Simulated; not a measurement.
The relaxed structure here is a generated cell of Mg: the first start was made by placing the elements on the sites of a structure type, and the end was not matched to a known phase here, so it may be hypothetical. Known forms of Mg include space group No. 194.

One structure of Mg, not fully relaxed: stresses of up to 0.26 GPa remain on the final k-mesh. All values below come from r2SCAN (plane waves to 500 eV, PAW, scalar-relativistic).

```xyz
1
Lattice="0.0000 2.4931 2.5006 1.8097 0.0000 2.5006 1.8097 2.4931 0.0000" Properties=species:S:1:pos:R:3 pbc="T T T"
Mg     0.0000     0.0000     0.0000
```

Question: Find the space group and the Wyckoff positions (tolerance 0.01 Å).

Answer: Space group I4/mmm (No. 139); a = b = 3.5311 Å, c = 3.6193 Å, α = β = γ = 90.00°

| atom | site | symmetry | x | y | z |
|---|---|---|---|---|---|
| Mg | 2a | 4/mmm | 0.0000 | 0.0000 | 0.0000 |

Question: Give the shortest distances between elements (the closest pairs, up to four, under 3.6 Å).

Answer: Mg–Mg 3.08 Å.

```json
{
  "volume_per_atom": "22.56 Å³",
  "band_gap": "zero (metallic)",
  "Density of states at the Fermi level": "about 0.34 states/eV/atom (0.05 eV Fermi–Dirac broadening, 18×18×18 k-mesh)"
}
```

The cell is nearly bcc. With the stresses that remain, its small tetragonal distortion may come from an incomplete relaxation and shouldn't be read as a distinct phase of Mg.

The run was not spin-polarised.

It was reached from a disturbed copy of a P6/mmm (No. 191) cell, against which it lies -0.04 eV/atom.
